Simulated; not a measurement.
Bi (fcc (Cu type), Fm-3m), a = b = c = 4.947 Å, α = β = γ = 90.00°; the cell used has 1 atom.

This is the PBEsol-relaxed structure.

Question: All from the unnamed program at the PBEsol level (PAW), unless another level is named. Give the density of states at the Fermi level.

Answer: 0.71 states/eV per atom (mean over ±0.08 eV).

Question: Next, the gap with spin–orbit coupling?

Answer: none (metallic).

The start of the workflow was typed in or built on a structure type; neither database checked (COD, Materials Project) lists it. It is not the phase usual at ambient conditions (space group No. 166). Symmetry was held in the PBEsol relaxation. At this level the phase is mechanically unstable. Scalar-relativistic: spin–orbit coupling is off unless named, which matters more the heavier the elements.

Potentials: the earlier of the program's two PAW sets. The files were generated under PBE; for other functionals the program regenerates the frozen cores, and for LDA and PBEsol the local potential too.
